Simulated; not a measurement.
Relaxed-ion elastic tensor of Mg2H6Os in space group Fm-3m (No. 225; Mg on 8c, H on 24e, Os on 4a) in GPa (Voigt order), the unnamed program at the PBEsol level (PAW); density 5.61 g/cm³, 8.05 Å³ per atom.

```
 157  45.2  45.2   0.0   0.0   0.0
45.2   157  45.2   0.0   0.0   0.0
45.2  45.2   157   0.0   0.0   0.0
 0.0   0.0   0.0  57.8   0.0   0.0
 0.0   0.0   0.0   0.0  57.8   0.0
 0.0   0.0   0.0   0.0   0.0  57.8
```

Q: Is the crystal mechanically stable?

A: Yes: the smallest eigenvalue of C is 57.8 GPa.

Q: Work out the Voigt, Reuss and Hill averages.

A: K_V = 82.5, K_R = 82.5, K_H = 82.5; G_V = 57.1, G_R = 57.1, G_H = 57.1 GPa.

Q: Give Young's modulus, Poisson's ratio, Pugh's ratio and the universal anisotropy index.

A: E = 9KG/(3K + G) = 139 GPa; ν = 0.22; K/G = 1.45 (brittle by the Pugh limit of 1.75); A_U = 5G_V/G_R + K_V/K_R − 6 = 0.00.

Q: Estimate the sound speeds and the Debye temperature.

A: v_l = √((K + 4G/3)/ρ) = 5320 m/s, v_t = √(G/ρ) = 3190 m/s, mean 3530 m/s; Θ = (h/k)(3n/4πV)^(1/3) v_m = 524 K.

Q: Give the Zener ratio and Young's modulus along [100], [110] and [111].

A: A = 2C44/(C11 − C12) = 1.03; 1/E = S11 − 2(S11 − S12 − S44/2)Γ with Γ = 0, 1/4, 1/3 gives 137, 140, 141 GPa.

Q: Solve the Christoffel equation for the three sound speeds along [100], [110], [111].

A: Eigenvalues of C_ijkl n_j n_l equal ρv². In km/s, slowest first: [100] 3.21, 3.21, 5.29; [110] 3.16, 3.21, 5.32; [111] 3.18, 3.18, 5.33.

The workflow started from a Materials Project entry (that database holds measured and hypothetical structures alike); the Crystallography Open Database copy checked does not list it. Its standing as an ambient phase is unchecked. Symmetry was held in the PBEsol relaxation; its stability against distortions is not shown here. The run is not spin-polarised. Scalar-relativistic: spin–orbit coupling is off unless named, which matters more the heavier the elements.

Potentials: the later of the program's two PAW sets.
